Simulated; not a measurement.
Input file for the program:

Input:
```yaml
crystal:
  lattice:
    - [-4.8211685197, 4.8211685197, 2.4473260523]
    - [4.8211685197, -4.8211685197, 2.4473260523]
    - [4.8211685197, 4.8211685197, -2.4473260523]
  atoms:
    - { symbol: Si, position: [0.3328039535, 0.1671960465, 0.5] }
    - { symbol: Si, position: [0.6671960465, 0.8328039535, 0.5] }
    - { symbol: Si, position: [0.1671960465, 0.6671960465, 0.8343920929] }
    - { symbol: Si, position: [0.8328039535, 0.3328039535, 0.1656079071] }
    - { symbol: Si, position: [0.25, 0.25, 0.0] }
    - { symbol: Si, position: [0.75, 0.75, 0.0] }
    - { symbol: Mo, position: [0.4231283979, 0.7239429828, 0.1470713808] }
    - { symbol: Mo, position: [0.5768716021, 0.2760570172, 0.8529286192] }
    - { symbol: Mo, position: [0.7239429828, 0.5768716021, 0.3008145849] }
    - { symbol: Mo, position: [0.2760570172, 0.4231283979, 0.6991854151] }
    - { symbol: Mo, position: [0.0768716021, 0.2239429828, 0.3008145849] }
    - { symbol: Mo, position: [0.9231283979, 0.7760570172, 0.6991854151] }
    - { symbol: Mo, position: [0.7760570172, 0.0768716021, 0.8529286192] }
    - { symbol: Mo, position: [0.2239429828, 0.9231283979, 0.1470713808] }
    - { symbol: Mo, position: [0.75, 0.25, 0.5] }
    - { symbol: Mo, position: [0.25, 0.75, 0.5] }
kpoints:
  mp_grid: { grid: [9, 9, 9] }
hamiltonian:
  xc: r2scan
  pseudopotentials: { paw: { folder: ./paw }, kind: paw }
scf:
  occupations: { method: gaussian, width: 0.05 }
relax:
  f_tol: 0.01
  max_steps: 60
  cell: { stress_tol: 0.015 }
output: { eigenvalues: true }
```

Output (shortened):

```
Pseudopotential: Si, paw, valence charge 4
Pseudopotential: Mo, paw, valence charge 14
Functional definition: r2SCAN
Crystal: 16 atoms, lattice volume = 227.539 Å³
Basis set: ecut = 500 eV, 5777 PW (Γ), exchange–correlation on 216×216×216 points (64 copies of the dense FFT grid, shifted against one another)
Bands: 99, of which v1, the nominal top of the filled ones, is band 82 counted from 1 (81 counted from 0)
Symmetry: 16 space group operations
Space group: I4/mcm (ITA 140), of the structure as read, at distance tolerance 6.1e-5 Å
k-points: 75 of 729
SCF iter   1: F=—  HF=-53525.585873 eV  |F-HF|=—  |Δ(HF+E_count)|=         —  Δρ=1.05e-1  dr2=3.53e1  dr2_τ=1.19e0  ethr=3.10e-3  ⟨swp⟩=6.2  Hψ=28329  notcnv=0  defer=4
preconditioner: auto → Kerker (q_TF=auto, 2.583 Å⁻¹)
SCF iter   2: F=—  HF=-53517.914220 eV  |F-HF|=—  |Δ(HF+E_count)|=    7.67e0  Δρ=4.81e-2  dr2=6.29e0  dr2_τ=4.93e-1  ethr=3.10e-3  ⟨swp⟩=3.0  Hψ=15245  notcnv=0  defer=678
SCF iter   3: F=—  HF=-53516.957804 eV  |F-HF|=—  |Δ(HF+E_count)|=   9.56e-1  Δρ=1.29e-2  dr2=3.36e-1  dr2_τ=5.18e-2  ethr=3.10e-3  ⟨swp⟩=3.7  Hψ=13666  notcnv=0  defer=678
SCF iter   4: F=—  HF=-53517.024001 eV  |F-HF|=—  |Δ(HF+E_count)|=   6.62e-2  Δρ=6.09e-3  dr2=1.03e-1  dr2_τ=1.13e-2  ethr=2.05e-4  ⟨swp⟩=2.3  Hψ=9401  notcnv=0  defer=662
SCF iter   5: F=—  HF=-53517.027262 eV  |F-HF|=—  |Δ(HF+E_count)|=   3.26e-3  Δρ=1.32e-3  dr2=5.67e-3  dr2_τ=4.02e-4  ethr=6.26e-5  ⟨swp⟩=2.0  Hψ=9864  notcnv=0  defer=662
SCF iter   6: F=—  HF=-53517.026929 eV  |F-HF|=—  |Δ(HF+E_count)|=   3.33e-4  Δρ=2.15e-4  dr2=1.56e-4  dr2_τ=1.30e-5  ethr=3.46e-6  ⟨swp⟩=2.9  Hψ=13079  notcnv=0  defer=662
SCF iter   7: F=—  HF=-53517.026904 eV  |F-HF|=—  |Δ(HF+E_count)|=   2.59e-5  Δρ=3.23e-5  dr2=4.45e-6  dr2_τ=2.72e-7  ethr=9.53e-8  ⟨swp⟩=2.0  Hψ=9717  notcnv=0  defer=662
SCF iter   8: F=—  HF=-53517.026576 eV  |F-HF|=—  |Δ(HF+E_count)|=   3.27e-4  Δρ=6.52e-6  dr2=1.21e-7  dr2_τ=7.94e-9  ethr=2.71e-9  ⟨swp⟩=2.0  Hψ=10391  notcnv=0  defer=662
SCF iter   9: F=-53517.026576 eV  HF=-53517.026576 eV  |F-HF|=3.20e-10  |Δ(HF+E_count)|=   1.73e-8  Δρ=1.28e-6  dr2=4.00e-9  dr2_τ=4.32e-10  ethr=6.10e-11  ⟨swp⟩=12.1  Hψ=32077  notcnv=0
SCF 1 converged in 9 iterations: F = -53517.026576 eV  dr2 = 4.00e-9
relax step   1: F+E_penalty+E_count = -53517.02657646 eV  Δ(F+E_penalty+E_count) = +0.000e0 eV  max|allowed force component| = 9.806e-3 eV/Å  Δτ_max = 0.0000 Å  P = -0.011 GPa  Ω = 227.539 Å³  (9 SCF iters, dr2 threshold 1.00e-7 eV, accepted)
Crystal: 16 atoms, lattice volume = 227.502 Å³
iter 1 solved again at ethr=2.95e-8 eV; its pass at ethr=3.10e-3 eV (dr2=4.84e-5 eV) is discarded
SCF iter   1: F=—  HF=-53517.026228 eV  |F-HF|=—  |Δ(HF+E_count)|=         —  Δρ=1.68e-4  dr2=4.71e-5  dr2_τ=1.15e-3  ethr=2.95e-8  ⟨swp⟩=2.0  Hψ=27338  notcnv=0
preconditioner: auto → Kerker (q_TF=auto, 2.583 Å⁻¹)
SCF iter   2: F=—  HF=-53517.026932 eV  |F-HF|=—  |Δ(HF+E_count)|=   7.05e-4  Δρ=1.05e-4  dr2=1.84e-5  dr2_τ=1.52e-6  ethr=2.87e-8  ⟨swp⟩=2.0  Hψ=13547  notcnv=0
SCF iter   3: F=—  HF=-53517.026939 eV  |F-HF|=—  |Δ(HF+E_count)|=   6.71e-6  Δρ=5.75e-5  dr2=4.85e-6  dr2_τ=4.14e-7  ethr=1.12e-8  ⟨swp⟩=1.0  Hψ=7425  notcnv=0
SCF iter   4: F=—  HF=-53517.026611 eV  |F-HF|=—  |Δ(HF+E_count)|=   3.28e-4  Δρ=1.05e-5  dr2=7.34e-7  dr2_τ=9.24e-8  ethr=2.95e-9  ⟨swp⟩=2.4  Hψ=12442  notcnv=0
SCF iter   5: F=—  HF=-53517.026611 eV  |F-HF|=—  |Δ(HF+E_count)|=   4.85e-8  Δρ=3.45e-6  dr2=3.16e-8  dr2_τ=1.64e-9  ethr=4.47e-10  ⟨swp⟩=1.9  Hψ=7812  notcnv=0
SCF iter   6: F=—  HF=-53517.026611 eV  |F-HF|=—  |Δ(HF+E_count)|=  3.49e-10  Δρ=7.97e-7  dr2=2.40e-9  dr2_τ=2.64e-10  ethr=1.93e-11  ⟨swp⟩=2.0  Hψ=10480  notcnv=0
SCF iter   7: F=-53517.026611 eV  HF=-53517.026611 eV  |F-HF|=2.91e-11  |Δ(HF+E_count)|=  2.04e-10  Δρ=2.06e-7  dr2=8.53e-11  dr2_τ=4.96e-12  ethr=1.00e-12  ⟨swp⟩=4.5  Hψ=22801  notcnv=0
SCF 2 converged in 7 iterations: F = -53517.026611 eV  dr2 = 8.53e-11
relax step   2: F+E_penalty+E_count = -53517.02661131 eV  Δ(F+E_penalty+E_count) = -3.485e-5 eV  max|allowed force component| = 4.353e-3 eV/Å  Δτ_max = 0.0014 Å  P = +0.035 GPa  Ω = 227.502 Å³  energy of the carried Pulay correction = +8.634e-6 eV  (7 SCF …
Crystal: 16 atoms, lattice volume = 227.537 Å³
iter 1 solved again at ethr=3.39e-9 eV; its pass at ethr=3.10e-3 eV (dr2=5.56e-6 eV) is discarded
SCF iter   1: F=—  HF=-53517.026527 eV  |F-HF|=—  |Δ(HF+E_count)|=         —  Δρ=5.62e-5  dr2=5.37e-6  dr2_τ=1.43e-4  ethr=3.39e-9  ⟨swp⟩=3.1  Hψ=31145  notcnv=0
preconditioner: auto → Kerker (q_TF=auto, 2.583 Å⁻¹)
SCF iter   2: F=—  HF=-53517.026618 eV  |F-HF|=—  |Δ(HF+E_count)|=   9.11e-5  Δρ=3.66e-5  dr2=2.62e-6  dr2_τ=1.63e-7  ethr=3.27e-9  ⟨swp⟩=2.0  Hψ=13561  notcnv=0
SCF iter   3: F=—  HF=-53517.026618 eV  |F-HF|=—  |Δ(HF+E_count)|=   2.91e-7  Δρ=1.96e-5  dr2=6.34e-7  dr2_τ=5.32e-8  ethr=1.60e-9  ⟨swp⟩=1.0  Hψ=7425  notcnv=0
SCF iter   4: F=—  HF=-53517.026618 eV  |F-HF|=—  |Δ(HF+E_count)|=   1.44e-7  Δρ=4.01e-6  dr2=1.14e-7  dr2_τ=1.41e-8  ethr=3.87e-10  ⟨swp⟩=2.5  Hψ=11989  notcnv=0
SCF iter   5: F=—  HF=-53517.026618 eV  |F-HF|=—  |Δ(HF+E_count)|=   7.76e-9  Δρ=1.26e-6  dr2=4.43e-9  dr2_τ=2.20e-10  ethr=6.98e-11  ⟨swp⟩=1.9  Hψ=7852  notcnv=0
SCF iter   6: F=-53517.026618 eV  HF=-53517.026618 eV  |F-HF|=1.75e-10  |Δ(HF+E_count)|=  1.16e-10  Δρ=2.99e-7  dr2=3.52e-10  dr2_τ=3.76e-11  ethr=2.04e-12  ⟨swp⟩=4.3  Hψ=23337  notcnv=0
SCF 3 converged in 6 iterations: F = -53517.026618 eV  dr2 = 3.52e-10
relax step   3: F+E_penalty+E_count = -53517.02661812 eV  Δ(F+E_penalty+E_count) = -6.810e-6 eV  max|allowed force component| = 2.050e-4 eV/Å  Δτ_max = 0.0005 Å  P = -0.005 GPa  Ω = 227.537 Å³  energy of the carried Pulay correction = +5.045e-7 eV  (6 SCF …
Crystal: 16 atoms, lattice volume = 227.537 Å³
iter 1 solved again at ethr=1.72e-7 eV; its pass at ethr=3.10e-3 eV (dr2=2.83e-4 eV) is discarded
SCF iter   1: F=—  HF=-53517.026947 eV  |F-HF|=—  |Δ(HF+E_count)|=         —  Δρ=4.93e-7  dr2=5.84e-10  dr2_τ=1.80e-10  ethr=1.72e-7  ⟨swp⟩=3.0  Hψ=46411  notcnv=0
preconditioner: auto → Kerker (q_TF=auto, 2.583 Å⁻¹)
SCF iter   2: F=—  HF=-53517.026617 eV  |F-HF|=—  |Δ(HF+E_count)|=   3.30e-4  Δρ=2.89e-7  dr2=1.66e-10  dr2_τ=4.05e-11  ethr=1.00e-12  ⟨swp⟩=4.0  Hψ=22949  notcnv=0
SCF iter   3: F=—  HF=-53517.026617 eV  |F-HF|=—  |Δ(HF+E_count)|=  5.82e-11  Δρ=1.79e-7  dr2=7.71e-11  dr2_τ=5.75e-12  ethr=1.00e-12  ⟨swp⟩=1.0  Hψ=7425  notcnv=0
SCF iter   4: F=-53517.026617 eV  HF=-53517.026617 eV  |F-HF|=2.91e-11  |Δ(HF+E_count)|=    0.00e0  Δρ=5.86e-8  dr2=1.28e-11  dr2_τ=9.87e-13  ethr=1.00e-12  ⟨swp⟩=5.7  Hψ=32604  notcnv=0
SCF 4 converged in 4 iterations: F = -53517.026617 eV  dr2 = 1.28e-11
relax step   4: F+E_penalty+E_count = -53517.02661699 eV  Δ(F+E_penalty+E_count) = +1.128e-6 eV  max|allowed force component| = 2.082e-4 eV/Å  Δτ_max = 0.0000 Å  P = -0.005 GPa  Ω = 227.537 Å³  stress off target by 5.70e-3 GPa  SCF on the basis re-selected at …
basis re-selected at this cell: Δ(F+E_penalty+E_count) = +1.128e-6 eV, ΔP =  0.000 GPa vs the last step
the relaxation is at rest under the 16 symmetry operations that the run kept from its start: a minimum is not shown …
SCF converged after 4 iterations
Stability not checked: this state was not tested for a lower state beside it, because too few of the mixer's solves of this state at the end of the SCF gave a …
Free energy (F): -53517.026617 eV
Harris-Foulkes:  -53517.026617 eV  (|F-HF|=2.91e-11)
Internal energy: -53517.016617 eV  (E = F + TS)
E sigma→0 (E₀):  -53517.021617 eV
Entropy (-TS):   -0.010000 eV (-0.625 meV/atom)
Fermi energy:    18.668019 eV
--- Per-component energies (eV) ---
  E_band       = -737.091789
  E_kinetic    = 4487.640539
  E_local      = -9437.464633  (includes V_loc(G=0)·N_el)
  E_nonlocal   = 1614.161222
  E_hartree    = 3413.638748
  E_xc         = -2038.079397
  E_vxc        = -2780.982430  (∫ρ·V_xc dr)
  E_paw        = -35395.363527  (= ΣΔE_a)
  E_vpaw       = -1624.633628  (= ΣTr[D̂ρ^β])
  E_aug_tail   = 0.000310  (compensation charges beyond the density's cutoff)
  E_vtau       = 176.909293  (kinetic-family band-sum trace: ∫τ·v_τ [+ j·A + Jᵃ·Aᵃ] dr)
  E_ewald      = -16158.879271
  E_core_change = -2.670609  (= ΣΔE_core)
  E_smearing   = -0.010000  (= −TS)
  E_closure    = 0.000000  (closes the sum)
  Σ components = -53517.026617   (vs F -53517.026617, Δ=0.00e0)
  [band-id]    e_kinetic+e_local+e_nonlocal+2·e_hartree+e_vxc+e_vpaw+e_augmentation_tail+e_vtau = -737.091830   (vs E_band -737.091789, Δ=-4.09e-5)
--- Forces (eV/Å), atoms counted from 1 ---
  atom   1  Si    -0.00020821     0.00020821     0.00000000
  atom   2  Si     0.00020821    -0.00020821     0.00000000
  atom   3  Si    -0.00020821    -0.00020821     0.00000000
  atom   4  Si     0.00020821     0.00020821     0.00000000
  atom   5  Si     0.00000000     0.00000000     0.00000000
  atom   6  Si     0.00000000     0.00000000     0.00000000
  atom   7  Mo    -0.00006519     0.00001034     0.00000000
  atom   8  Mo     0.00006519    -0.00001034     0.00000000
  atom   9  Mo    -0.00001034    -0.00006519     0.00000000
  atom  10  Mo     0.00001034     0.00006519     0.00000000
  atom  11  Mo    -0.00006519    -0.00001034     0.00000000
  atom  12  Mo     0.00006519     0.00001034     0.00000000
  atom  13  Mo    -0.00001034     0.00006519     0.00000000
  atom  14  Mo     0.00001034    -0.00006519     0.00000000
  atom  15  Mo     0.00000000     0.00000000     0.00000000
  atom  16  Mo     0.00000000     0.00000000     0.00000000
  max |Σ_I F_I| component: 9.32e-18 eV/Å
--- Stress (GPa, compression-positive) ---
       -0.005697       0.000000       0.000000
        0.000000      -0.005697       0.000000
        0.000000       0.000000      -0.003946
  P = ⅓ Tr σ = -0.0051 GPa (-0.051 kbar)
--- Band table (eV; the first three rows and the last of 75) ---
  k-point 0: bands = ["-44.5214", "-44.4090", "-44.3772", "-44.3772", "-44.3326", "-44.3192", "-44.2910", "-44.2910", "-44.2623", "-44.1086", "-19.1212", "-18.1106", "-18.0996", "-18.0996", "-18.0557", "-18.0527", "-18.0527", "-17.9459", "-17.9381", …
  k-point 1: bands = ["-44.5212", "-44.4086", "-44.3788", "-44.3763", "-44.3320", "-44.3218", "-44.2908", "-44.2893", "-44.2623", "-44.1086", "-19.1212", "-18.1242", "-18.0963", "-18.0818", "-18.0759", "-18.0520", "-18.0311", "-17.9462", "-17.9443", …
  k-point 2: bands = ["-44.5205", "-44.4072", "-44.3829", "-44.3737", "-44.3306", "-44.3280", "-44.2901", "-44.2856", "-44.2624", "-44.1086", "-19.1211", "-18.1344", "-18.0938", "-18.0875", "-18.0614", "-18.0503", "-18.0092", "-17.9545", "-17.9468", …
  k-point 74: bands = ["-44.5175", "-44.3933", "-44.3917", "-44.3728", "-44.3572", "-44.3277", "-44.2777", "-44.2773", "-44.2659", "-44.1086", "-19.1207", "-18.1238", "-18.0998", "-18.0972", "-18.0280", "-18.0258", "-18.0026", "-17.9787", "-17.9759", …
--- Relaxed structure (3 steps of the walk, 3 accepted, 1 SCFs on fresh bases) ---
  F+E_penalty+E_count = -53517.02661699 eV   max|allowed force component| = 2.082e-4 eV/Å   (the final SCF, on the basis selected at the relaxed cell)
  cell:  # Å, volume = 227.5366 Å³
    - [-4.820893373310604, 4.820893373310604, 2.447575726183473]
    - [4.820893373310604, -4.820893373310604, 2.447575726183473]
    - [4.820893373310604, 4.820893373310604, -2.447575726183473]
  atoms:
    - { symbol: Si, position: [0.33276052153735, 0.16723947846265003, 0.5] }
    - { symbol: Si, position: [0.66723947846265, 0.8327605215373499, 0.5] }
    - { symbol: Si, position: [0.1672394784626501, 0.66723947846265, 0.8344789569253] }
    - { symbol: Si, position: [0.8327605215373499, 0.3327605215373499, 0.16552104307469986] }
    - { symbol: Si, position: [0.25, 0.25, 0.0] }
    - { symbol: Si, position: [0.75, 0.75, 0.0] }
    - { symbol: Mo, position: [0.42321287715470635, 0.723982152599759, 0.1471950297544653] }
    - { symbol: Mo, position: [0.5767871228452937, 0.27601784740024105, 0.8528049702455347] }
    - { symbol: Mo, position: [0.7239821525997588, 0.5767871228452935, 0.30076927544505266] }
    - { symbol: Mo, position: [0.276017847400241, 0.4232128771547063, 0.6992307245549474] }
    - { symbol: Mo, position: [0.0767871228452937, 0.223982152599759, 0.30076927544505266] }
    - { symbol: Mo, position: [0.9232128771547063, 0.776017847400241, 0.6992307245549474] }
    - { symbol: Mo, position: [0.776017847400241, 0.0767871228452937, 0.8528049702455347] }
    - { symbol: Mo, position: [0.22398215259975895, 0.9232128771547063, 0.14719502975446525] }
    - { symbol: Mo, position: [0.7500000000000001, 0.24999999999999994, 0.5000000000000001] }
    - { symbol: Mo, position: [0.24999999999999994, 0.7500000000000001, 0.5000000000000001] }
```

Cost: roughly 13 core-minutes on shared cores.

The workflow started from a Materials Project entry (that database holds measured and hypothetical structures alike); the Crystallography Open Database files this formula in space group No. 140, but the cells were not matched. Its standing as an ambient phase is unchecked. The r²SCAN relaxation kept the symmetry of its start; whether a distortion lowers the energy is not shown. The run is not spin-polarised. Scalar-relativistic: spin–orbit coupling is off unless named, which matters more the heavier the elements.

Potentials: the earlier of the program's two PAW sets. The files were generated under PBE; for other functionals the program regenerates the frozen cores, and for LDA and PBEsol the local potential too.

The program is a plane-wave DFT code.
